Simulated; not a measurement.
CoS₂ in space group Pa-3 (No. 205; Co on 4a, S on 8c) is relaxed with PBE (plane waves, PAW). What lattice parameters of the conventional cell result?

a = 5.508 Å.

Give the free coordinates with the occupied sites.

In one choice of origin and axes:

```
atom  site  symmetry       x       y       z
----  ----  --------  ------  ------  ------
Co      4a      .-3.  0.0000  0.0000  0.0000
S       8c       .3.  0.3873  0.3873  0.3873
```

Is it a metal or does it have a gap at this level?

No gap at this level.

The workflow started from a Materials Project entry (that database holds measured and hypothetical structures alike); the Crystallography Open Database files this formula in space group No. 205, but the cells were not matched. Whether it is the stable phase at ambient conditions was not checked. Symmetry was held in the PBE relaxation; whether a distortion lowers the energy is not shown. Magnetic state: ferromagnetic, chosen from 2 collinear starts compared on coarse meshes (ties went to the first, and starts can fall back to one state), not a proven ground state. No Hubbard U is applied. The compound may be a true metal, but semilocal functionals without U, or a wrong spin order, can also close a gap.

Potentials: the earlier of the program's two PAW sets.
